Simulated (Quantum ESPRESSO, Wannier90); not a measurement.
**Wannierisation of MoS2 monolayer**

```xyz
3
Lattice="3.1854 0.0000 0.0000 -1.5927 2.7587 0.0000 0.0000 0.0000 17.1032" Properties=species:S:1:pos:R:3 pbc="T T F"
Mo     0.0000     0.0000     0.0000
S     -1.5927     0.9196    -1.5516
S     -1.5927     0.9196     1.5516
```

Materials Project entry mp-1018809; symmetrised, unrelaxed at this level. Level: PBEsol, no spin polarisation, no spin-orbit coupling; pw.x of Quantum ESPRESSO at 64 Ry with PseudoDojo potentials, 12×12×1 k-points, Wannier90. Density: 12×12×1 mesh, cold smearing 0.01 Ry. The layer is cut from the bulk entry, unrelaxed, and repeats every 17.1 Å along c.

A tight-binding model is made by disentanglement and projection with no localisation steps (num_iter = 0), so the 11 orbitals stay atom-like: hydrogen-like Mo: d; S: p, axes along x, y, z; frozen window up to 3.08 eV relative to the valence-band maximum. It follows pw.x to 0.6 meV rms for states up to 2.6 eV relative to the valence-band maximum. Matrix elements depend on this choice of orbitals and windows.

Problem. What are the on-site energies relative to the valence-band maximum, and how fast do the hoppings decay?

Solution. 
| atom | orbitals | energy (eV) |
|---|---|---|
| Mo1 | dz2 | -0.29 |
| Mo1 | dxz dyz | 0.73 |
| Mo1 | dx2-y2 dxy | -0.15 |
| S2 | pz | -1.66 |
| S2 | px py | -1.51 |
| S3 | pz | -1.66 |
| S3 | px py | -1.51 |

```csv
distance of the centres (Å),largest modulus (eV)
2–3,1.6
3–4,1.1
4–5,0.14
5–6,0.069
6–7,0.061
7–8,0.011
8–9,0.012
9–10,0.010
10–11,0.0031
11–12,0.0029
12–13,0.0019
```
